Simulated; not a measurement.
Problem. Volume from PBE minus that from r²SCAN (% of the latter), each on its own relaxed cell (plane waves, PAW; no spin–orbit coupling, no Hubbard U), over 12 phases of the class «transition-metal oxides»: what sign and size do you expect?

Solution. Mean 2.3 %, median 2.1 %, mean absolute 2.3 %; eight in ten lie between 1.9 and 2.9 %, and 100 % are above zero.

Some cases that may be named, with their rank among the 12 from the lowest: BaTiHO2, P4/mmm (Ba on 1d, Ti on 1a, O on 2f, H on 1b) 0.8 % (rank 1); BaTiO3, cubic perovskite 1.9 % (rank 2); NiO, nearly rock salt 2.1 % (rank 5); BaHfO3, cubic perovskite 2.1 % (rank 6); KTaO3, cubic perovskite 2.6 % (rank 10); BaTiO3, P4mm (Ba on 1b, Ti on 1a, O on 2c, O on 1a) 2.9 % (rank 11).

The phases are those computed here (of each formula those with measured values and the lowest at some level), not a balanced benchmark, and neither functional is the truth. Pairs that end in unlike spin orders or unlike minima (c/a over 6 % apart, 30 % for weakly bound crystals), magnets with 4f shells, solids of gases and phases set aside for tests are left out.

2 of the phases carry moments, in the orders computed and without U.

Spin orders computed, not proven ground states: BaTiHO2, P4/mmm (Ba on 1d, Ti on 1a, O on 2f, H on 1b) with PBE ferromagnetic; BaTiHO2, P4/mmm (Ba on 1d, Ti on 1a, O on 2f, H on 1b) with r²SCAN ferromagnetic; NiO, nearly rock salt with PBE antiferromagnetic; NiO, nearly rock salt with r²SCAN antiferromagnetic. Typed or built starts, not in the databases checked: BaTiHO2, P4/mmm (Ba on 1d, Ti on 1a, O on 2f, H on 1b). Not the usual ambient phase: BaTiO3, cubic perovskite. Unstable at this level: BaTiO3, cubic perovskite with r²SCAN; BaTiO3, P4mm (Ba on 1b, Ti on 1a, O on 2c, O on 1a) with r²SCAN. All cells were relaxed under the symmetry of their starts (and spin orders); stability against distortions was not tested throughout. Cells of antiferromagnets are given as chemical subcells. Named crystals with no word on spin ran without spin polarisation. No Hubbard U is applied. Scalar-relativistic: spin–orbit coupling is off unless named, which matters more the heavier the elements.

Potentials: the earlier of the program's two PAW sets. The files were generated under PBE; for other functionals the program regenerates the frozen cores, and for LDA and PBEsol the local potential too.

The program is a plane-wave DFT code.
